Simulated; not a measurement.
## MgCrInS₄: do the settings matter for the field gradients?

This input was run with an electronic-structure code:

```yaml
crystal:
  lattice:
    - [-3.683621922, 3.7582100926, 5.3076888048]
    - [3.683621922, -3.7582100926, 5.3076888048]
    - [3.683621922, 3.7582100926, -5.3076888048]
  atoms:
    - { symbol: Mg, position: [0.1242475, 0.8742475, 0.25] }
    - { symbol: Mg, position: [0.8757525, 0.1257525, 0.75] }
    - { symbol: Cr, position: [0.5, 0.0, 0.0], spin: 3.0 }
    - { symbol: Cr, position: [0.5, 0.5, 0.5], spin: 3.0 }
    - { symbol: In, position: [0.0, 0.5, 0.5] }
    - { symbol: In, position: [0.5, 0.5, 0.0] }
    - { symbol: S, position: [0.7171725, 0.749129, 0.9680435] }
    - { symbol: S, position: [0.7290995, 0.7220525, 0.492953] }
    - { symbol: S, position: [0.7290995, 0.2361465, 0.007047] }
    - { symbol: S, position: [0.7189145, 0.250871, 0.4680435] }
    - { symbol: S, position: [0.2709005, 0.7638535, 0.992953] }
    - { symbol: S, position: [0.2810855, 0.749129, 0.5319565] }
    - { symbol: S, position: [0.2828275, 0.250871, 0.0319565] }
    - { symbol: S, position: [0.2709005, 0.2779475, 0.507047] }
magnetization:
  spin_polarized: true
kpoints:
  mp_grid: { grid: [4, 4, 4] }
scf:
  occupations: { method: fermi_dirac, width: 0.02 }
hamiltonian:
  xc: pbe
  pseudopotentials: { kind: paw }
  hubbard: { sites: [{ species: Cr, l: d, u_eff: 5.0 }], double_counting: amf }
output:
  forces: true
  stress: true
  populations: true
  efg:
    quadrupole_moments_barn: { Mg: 0.1994, Cr: -0.15, In: 0.772, S: -0.0694 }
    contact_densities: true
```

It converged. Of its output the block on the nuclei alone is shown, without the SCF iterations, energies, forces and stress (one atom of each set):

```
--- PAW observables at the nuclei: V_zz in 10²¹ V/m², potentials from the cell's mean, atoms counted from 1 ---
  atom   1  Mg V_zz =    +0.311543   η = 0.3716   by run symmetry: allowed   C_q = +1.5021 MHz
            electrostatic potential = -1101.499559 V   contact ρ = 7797.907497 e/Å³   contact ρ_s (e/Å³): all electrons +0.208894, valence +0.205736
  atom   3  Cr V_zz =    -0.922280   η = 0.9021   by run symmetry: allowed   C_q = +3.3451 MHz
            electrostatic potential = -2855.061311 V   contact ρ = 76320.195541 e/Å³   contact ρ_s (e/Å³): all electrons -1.396537, valence +2.590717
  atom   5  In V_zz =    +3.861402   η = 0.5498   by run symmetry: allowed   C_q = +72.0803 MHz
            electrostatic potential = -7935.400311 V   contact ρ = 1132968.104003 e/Å³   contact ρ_s (e/Å³): all electrons +2.848665, valence +2.822187
  atom   7  S  V_zz =    -1.797216   η = 0.4130   by run symmetry: allowed   C_q = +3.0159 MHz
            electrostatic potential = -1633.415092 V   contact ρ = 19766.326081 e/Å³   contact ρ_s (e/Å³): all electrons +0.725667, valence +0.751545
  atom   8  S  V_zz =    +1.475061   η = 0.8856   by run symmetry: allowed   C_q = -2.4753 MHz
            electrostatic potential = -1633.532017 V   contact ρ = 19766.577885 e/Å³   contact ρ_s (e/Å³): all electrons +0.423577, valence +0.437581
```

(1) Can these gradients be trusted, and how do they compare with a run on standard settings?

## Answers

(1) Not as converged values. Against the standard input the change is `kpoints.mp_grid.grid`: [5, 5, 5] → [4, 4, 4]; `hamiltonian.hubbard`: not typed → {sites: [{species: Cr, l: d, u_eff: 5.0}], double_counting: amf}. A site carries the number of its first atom; V_zz in 10²¹ V/m².

```tsv
site	V_zz standard	η standard	V_zz here	η here
Mg	0.30	0.34	0.31	0.37
Cr	-1.21	0.68	-0.92	0.90
In	3.82	0.54	3.86	0.55
S7	-1.89	0.39	-1.80	0.41
S8	1.41	0.96	1.48	0.89
```

The largest change of V_zz is on Cr, from -1.21 to -0.92. In per cent, |V_zz| changes by -24 on Cr, +1 on In, -5 to +5 on S (all sites that start above 0.5). Where |V_zz| stays above 0.1, η moves most on Cr, from 0.68 to 0.90. At these positions the changed run has forces up to 0.3 eV/Å, so its atoms aren't at their own equilibrium. SCF iterations: 12 and 25. In the changed run the k-mesh is coarser than the standard one, so its values aren't converged ones.

On the reference run: Without spin–orbit coupling (the program notes it for In) the gradients can shift by some per cent, and by up to a factor of two, as the program warns. With a gap of 0.9 eV on this mesh, small gradients can still move by 0.1 × 10²¹ V/m² or more as the k-mesh gets denser. All moments are parallel here, as the start or the cell imposes; many such compounds order antiparallel, where fields and spin densities carried over to other atoms largely cancel. The magnetic order is the one that the run reached from its start moments, not necessarily the measured one.

Time and hardware: of two timed runs behind this (inputs of 14 atoms), the shorter needed 2 min of wall time and the longer 3.5 min, on one thread of Arm Neoverse V2. Launch command: `dft run input.yaml --threads 1 --pin off --max-ram 3072MiB --backend cpu --events-out ev --progress --plain --runs-dir out`. The hosts were shared, and the program was a development build.
